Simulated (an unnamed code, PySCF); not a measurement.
## IK (SMILES [K][I]): properties at several levels of theory

```tsv
quantity	value	level	conditions
dipole moment	11.20 D	CAM-B3LYP/def2-TZVPD, PySCF	[1]
dipole moment	11.73 D	HF/def2-TZVPD, PySCF	[2]
dipole moment	10.74 D	PBE/def2-TZVPD, PySCF	[2]
dipole moment	10.69 D	PBE/def2-TZVPD, PySCF	[1]
dipole moment	11.48 D	ωB97X/def2-TZVPD, PySCF	[2]
highest occupied level	-6.69 eV	CAM-B3LYP/def2-TZVPD, PySCF	[1]
highest occupied level	-7.79 eV	HF/def2-TZVPD, PySCF	[2]
highest occupied level	-4.49 eV	PBE/def2-TZVPD, PySCF	[1]
highest occupied level	-4.48 eV	PBE/def2-TZVPD, PySCF	[2]
highest occupied level	-7.59 eV	ωB97X/def2-TZVPD, PySCF	[2]
mean static polarisability	64.6 bohr³	CAM-B3LYP/def2-TZVPD, PySCF	[1]
mean static polarisability	58.5 bohr³	HF/def2-TZVPD, PySCF	[2]
mean static polarisability	75.1 bohr³	PBE/def2-TZVPD, PySCF	[2]
mean static polarisability	74.8 bohr³	PBE/def2-TZVPD, PySCF	[1]
mean static polarisability	63.0 bohr³	ωB97X/def2-TZVPD, PySCF	[2]
orbital gap	5.55 eV	CAM-B3LYP/def2-TZVPD, PySCF	[1]
orbital gap	7.32 eV	HF/def2-TZVPD, PySCF	[2]
orbital gap	2.43 eV	PBE/def2-TZVPD, PySCF	[2]
orbital gap	2.45 eV	PBE/def2-TZVPD, PySCF	[1]
orbital gap	7.36 eV	ωB97X/def2-TZVPD, PySCF	[2]
atomisation energy	85.1 kcal/mol	CCSD(T)/CBS(def2-TZVPP,def2-QZVPP) + [CCSDT(Q) - CCSD(T)]/def2-QZVPP + [CCSDTQ - CCSDT(Q)]/def2-SVP, the unnamed code	[3]
```

[1] gas phase, geometry PBE0-D3(BJ)/def2-TZVPD. [2] gas phase, geometry r2SCAN-D4/def2-TZVPD. [3] electronic, to ground-state atoms. No spin-orbit coupling.

Read each number with its level of theory.

The unnamed code is an electronic-structure program.
